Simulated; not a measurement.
Input file for the program:

Input:
```yaml
crystal:
  lattice:
    - [0.0, 2.9323698311, 2.9323698311]
    - [2.9323698311, 0.0, 2.9323698311]
    - [2.9323698311, 2.9323698311, 0.0]
  atoms:
    - { symbol: Ti, position: [0.0, 0.0, 0.0], spin: 2.12 }
    - { symbol: Ti, position: [0.25, 0.25, 0.25], spin: 2.12 }
kpoints:
  mp_grid: { grid: [12, 12, 12] }
  band_path:
    path:
      - [[0.0, 0.0, 0.0], [0.5, 0.0, 0.5], [0.625, 0.25, 0.625]]  # Γ-X-U
      - [[0.375, 0.375, 0.75], [0.0, 0.0, 0.0], [0.5, 0.5, 0.5], [0.5, 0.25, 0.75], [0.5, 0.0, 0.5]]  # K-Γ-L-W-X
    npoints: 18
basis: { xc_grid: 2 }
hamiltonian:
  xc: pbesol
  pseudopotentials: { kind: paw }
magnetization: { spin_polarized: true }
scf:
  n_extra_bands: 11
  convergence: { dr2_threshold: 0.0000000001 }
  occupations: { method: gaussian, width: 0.1 }
checkpoint: { write: metal.run }
output:
  forces: true
  stress: true
  eigenvalues: true
  cutoff_correction: 700 eV
  dos:
    e_range: [-15.0, 12.0]
    de: 0.05
    nscf_kmesh: { grid: [18, 18, 18] }
    projected: { site_lists: { cell: [Ti] } }
```

Output (shortened):

```
WARN where an SCF of this run starts from atoms to list the orders of its open shells, Ti (sites 0, 1, from 0) starts with 2.00 μB on its 3d shell, in the …
Pseudopotential: Ti, paw, valence charge 12
Functional definition: PBEsol
Crystal: 2 atoms, lattice volume = 50.430 Å³
Basis set: ecut = 420 eV, 965 PW (Γ), exchange–correlation on 60×60×60 points (8 copies of the dense FFT grid, shifted against one another)
Bands: 23, of which v1, the nominal top of the filled ones, is band 12 counted from 1 (11 counted from 0)
Symmetry: 48 space group operations
Space group: Fd-3m (ITA 227), of the structure as read, at distance tolerance 3.7e-5 Å
k-points: 72 of 1728
Starting moments: Σ|m| = 4.24 μB on 2 of 2 sites
iter 1 solved again at ethr=3.82e-4 eV; its pass at ethr=3.10e-3 eV (dr2=9.17e-2 eV) is discarded
SCF iter   1: F=—  HF=-4942.505713 eV  |F-HF|=—  |Δ(HF+E_count)|=         —  Δρ=3.93e-2 (↑3.93e-2 ↓2.68e-2)  dr2=9.32e-2  dr2_m=4.89e-1  M=3.099 μB ∫|m|=3.101 μB  β_m=0.30  ethr=3.82e-4  ⟨swp⟩=1.0  Hψ=17258  notcnv=0
Mixer restart at iter 1: flushing history
preconditioner: auto → Kerker (q_TF=auto, 2.411 Å⁻¹)
spin=Collinear: Kerker preconditioning applied to the charge; magnetization (m = ρ↑ − ρ↓) channel mixes plain (no charge-response kernel on spin).
SCF iter   2: F=—  HF=-4942.628653 eV  |F-HF|=—  |Δ(HF+E_count)|=   1.23e-1  Δρ=2.08e-2 (↑2.08e-2 ↓1.56e-2)  dr2=6.02e-2  dr2_m=1.39e-1  M=3.446 μB ∫|m|=3.449 μB  β_m=0.46  ethr=3.82e-4  ⟨swp⟩=2.1  Hψ=4820  notcnv=0
SCF iter   3: F=—  HF=-4943.098655 eV  |F-HF|=—  |Δ(HF+E_count)|=   4.70e-1  Δρ=1.13e-2 (↑1.13e-2 ↓5.07e-3)  dr2=1.01e-1  dr2_m=2.13e-2  M=4.017 μB ∫|m|=4.021 μB  β_m=0.73  ethr=2.51e-4  ⟨swp⟩=2.0  Hψ=5444  notcnv=0
SCF iter   4: F=—  HF=-4943.273683 eV  |F-HF|=—  |Δ(HF+E_count)|=   1.75e-1  Δρ=3.42e-3 (↑3.42e-3 ↓1.28e-3)  dr2=1.66e-2  dr2_m=1.10e-3  M=4.290 μB ∫|m|=4.298 μB  β_m=0.78  ethr=2.51e-4  ⟨swp⟩=2.1  Hψ=5518  notcnv=0
SCF iter   5: F=—  HF=-4943.270390 eV  |F-HF|=—  |Δ(HF+E_count)|=   3.29e-3  Δρ=2.60e-3 (↑2.60e-3 ↓1.35e-3)  dr2=1.71e-3  dr2_m=1.49e-3  M=4.325 μB ∫|m|=4.335 μB  β_m=0.89  ethr=6.90e-5  ⟨swp⟩=2.4  Hψ=6098  notcnv=0  defer=160
SCF iter   6: F=—  HF=-4943.272388 eV  |F-HF|=—  |Δ(HF+E_count)|=   2.00e-3  Δρ=4.64e-4 (↑4.50e-4 ↓4.64e-4)  dr2=7.26e-5  dr2_m=8.44e-5  M=4.303 μB ∫|m|=4.312 μB  β_m=0.86  ethr=7.13e-6  ⟨swp⟩=2.8  Hψ=5172  notcnv=0  defer=22
SCF iter   7: F=—  HF=-4943.272467 eV  |F-HF|=—  |Δ(HF+E_count)|=   7.89e-5  Δρ=1.28e-4 (↑1.28e-4 ↓7.84e-5)  dr2=3.08e-5  dr2_m=8.85e-7  M=4.296 μB ∫|m|=4.305 μB  β_m=0.93  ethr=3.02e-7  ⟨swp⟩=2.2  Hψ=4273  notcnv=0  defer=6
SCF iter   8: F=—  HF=-4943.272461 eV  |F-HF|=—  |Δ(HF+E_count)|=   6.02e-6  Δρ=4.99e-5 (↑4.99e-5 ↓2.42e-5)  dr2=1.39e-6  dr2_m=5.24e-7  M=4.294 μB ∫|m|=4.303 μB  β_m=0.97  ethr=1.28e-7  ⟨swp⟩=1.7  Hψ=3719  notcnv=0  defer=7
SCF iter  12: F=-4943.272461 eV  HF=-4943.272461 eV  |F-HF|=1.82e-12  |Δ(HF+E_count)|=  1.55e-11  Δρ=3.18e-8 (↑3.18e-8 ↓1.80e-8)  dr2=4.23e-13  dr2_m=1.90e-13  M=4.295 μB ∫|m|=4.304 μB  ethr=1.00e-12  ⟨swp⟩=4.1  Hψ=10465  notcnv=0
SCF 1 converged in 12 iterations: F = -4943.272461 eV  dr2 = 4.23e-13
NSCF: frozen V_eff on 110 k-points
NSCF: frozen V_eff on 195 k-points
SCF converged after 12 iterations
Magnetization: 4.2945 μB (14.1473 up, 9.8527 down)
Absolute magnetization: 4.3038 μB (∫|ρ↑−ρ↓|, with the PAW one-centre terms)
Spin contamination: 0.0182 ħ² per cell (⟨S²⟩ above its minimum at these occupations)
Per-site moments (μB) at R_I (Å): [(1.5286186590297262, 1.0475465413972693), (1.5286186590297262, 1.0475465413972693)]
Free energy (F): -4943.272461 eV
Harris-Foulkes:  -4943.272461 eV  (|F-HF|=1.82e-12)
Internal energy: -4943.254898 eV  (E = F + TS)
E sigma→0 (E₀):  -4943.263679 eV
Entropy (-TS):   -0.017563 eV (-8.782 meV/atom)
Estimated correction to a cutoff of 700 eV: -0.002077 eV
Fermi energy:    7.967330 eV
--- Per-component energies (eV) ---
  E_band       = -432.546890
  E_kinetic    = 547.441240
  E_local      = -2327.293685  (includes V_loc(G=0)·N_el)
  E_nonlocal   = 27.604308
  E_hartree    = 953.926678
  E_xc         = -190.654133
  E_vxc        = -239.454877  (∫ρ·V_xc dr)
  E_paw        = -2049.991348  (= ΣΔE_a)
  E_vpaw       = -348.697505  (= ΣTr[D̂ρ^β])
  E_aug_tail   = 0.000239  (compensation charges beyond the density's cutoff)
  E_ewald      = -1904.566966
  E_core_change = 0.278769  (= ΣΔE_core)
  E_smearing   = -0.017563  (= −TS)
  E_closure    =  0.000000  (closes the sum)
  Σ components = -4943.272461   (vs F -4943.272461, Δ=0.00e0)
  [band-id]    e_kinetic+e_local+e_nonlocal+2·e_hartree+e_vxc+e_vpaw+e_augmentation_tail = -432.546923   (vs E_band -432.546890, Δ=-3.29e-5)
--- Forces (eV/Å), atoms counted from 1 ---
  atom   1  Ti     0.00000000     0.00000000     0.00000000
  atom   2  Ti     0.00000000     0.00000000     0.00000000
  max |Σ_I F_I| component: 3.70e-17 eV/Å
--- Stress (GPa, compression-positive) ---
       -0.006644       0.000000       0.000000
        0.000000      -0.006644       0.000000
        0.000000       0.000000      -0.006644
  P = ⅓ Tr σ = -0.0066 GPa (-0.066 kbar)
--- Band table (eV; the first three rows and the last of 144) ---
  k-point 0 ↑: bands = ["-49.0128", "-48.6370", "-25.5777", "-25.5777", "-25.5777", "-24.9825", "-24.9825", "-24.9825", "2.8885", "6.9792", "6.9792", "7.1338", "7.1338", "7.1338", "8.9608", "8.9608", "8.9608", "11.0513", "11.0513", "18.4693", "18.4693", "18.4693", "18.7901"]
  k-point 1 ↑: bands = ["-49.0080", "-48.6419", "-25.5829", "-25.5829", "-25.5775", "-24.9836", "-24.9773", "-24.9773", "2.9922", "6.8709", "6.8709", "7.1364", "7.2790", "7.2790", "8.8459", "8.9539", "8.9539", "11.0419", "11.0419", "16.9504", "17.9708", "17.9708", "18.3541"]
  k-point 2 ↑: bands = ["-48.9945", "-48.6558", "-25.5965", "-25.5965", "-25.5769", "-24.9866", "-24.9634", "-24.9634", "3.2962", "6.7723", "6.7723", "7.1529", "7.4594", "7.4594", "8.5214", "8.9643", "8.9643", "11.0087", "11.0087", "15.3174", "17.3254", "17.3254", "17.7403"]
  k-point 71 ↓: bands = ["-47.3819", "-47.3819", "-24.2277", "-24.2277", "-23.8137", "-23.8137", "-23.3955", "-23.3955", "7.2076", "7.2076", "8.9250", "8.9250", "9.5043", "9.5043", "9.7353", "9.7353", "12.3896", "12.3896", "12.5130", "12.5130", "12.5281", "12.5281", "20.0660"]
```

Cost: very roughly 20 core-seconds on shared cores.

The start of the workflow was typed in or built on a structure type; neither database checked (COD, Materials Project) lists it. It is not the phase usual at ambient conditions (space group No. 194). The PBEsol relaxation kept the symmetry of its start. At this level the phase is mechanically unstable. The final state is ferromagnetic, chosen from 4 collinear starts compared on coarse meshes (ties went to the first, and starts can fall back to one state), not a proven ground state.

Potentials: the later of the program's two PAW sets.

The program is a plane-wave DFT code.
